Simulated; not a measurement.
NbAs (I4_1md), relaxed and computed with several functionals (plane waves, PAW).

```json
[
 {"functional": "PBE", "a (Å)": "3.473", "c (Å)": "11.750", "V (Å³/atom)": "17.72", "ΔH_f (eV/atom)": "-0.69"},
 {"functional": "PBEsol", "a (Å)": "3.439", "c (Å)": "11.595", "V (Å³/atom)": "17.14", "ΔH_f (eV/atom)": "-0.76"},
 {"functional": "LDA", "a (Å)": "(withheld)", "c (Å)": "(withheld)", "V (Å³/atom)": "(withheld)", "ΔH_f (eV/atom)": "(withheld)"}
]
```

Q: What belongs in the gaps?

A: 
- LDA, a (Å): 3.417
- LDA, c (Å): 11.531
- LDA, V (Å³/atom): 16.83
- LDA, ΔH_f (eV/atom): -0.77

All cells were relaxed under the symmetry of their starts (and spin orders); stability against distortions was not tested throughout. Rows with no word on spin ran without spin polarisation. Spin–orbit coupling is left out wherever it is not named.

Potentials: the earlier of the program's two PAW sets. The files were generated under PBE; for other functionals the program regenerates the frozen cores, and for LDA and PBEsol the local potential too.

The program is a plane-wave DFT code.

Formation energies count from the lowest solids of the elements computed at the same level, not from gases.
